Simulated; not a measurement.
Level of theory: DFT, PBEsol, scalar-relativistic, no spin polarisation; plane waves to 600 eV with PAW datasets, Γ-centred 6×6×6 mesh, 0.05 eV Gaussian smearing; PAW files: the program's generated set soft_2.

A compound PbX2 has these computed properties.

* Space group: R-3m (No. 166)
* Conventional cell: a = 4.579 Å, b = 4.579 Å, c = 21.774 Å, α = 90.00°, β = 90.00°, γ = 120.00°
* Volume: 43.94 Å³/atom
* Band gap: 1.40 eV
* Smallest direct gap: 1.40 eV
* Formation energy from the elements (0 K, uncorrected): -0.46 eV/atom

Sites: Pb on 3a, X on 6c.

Which element is X?
A. At
B. Fr
C. Bi

A. X is At, so the compound is PbAt2.

The start was a prototype's sites filled with these elements, not a measured cell.

Semilocal functionals underestimate band gaps, commonly by a third or more. These numbers lack spin–orbit coupling. The cutoff lies a little under the one recommended for one of the datasets.

Wall time of the runs with 3 atoms in the input, where recorded: PBEsol fixed-volume relaxation (4 runs), 25 to 41 s each; PBEsol single point, 33 s. They ran on 4 threads (processor not recorded). The times give a sense of scale, and aren't a controlled comparison. The program was a development build.
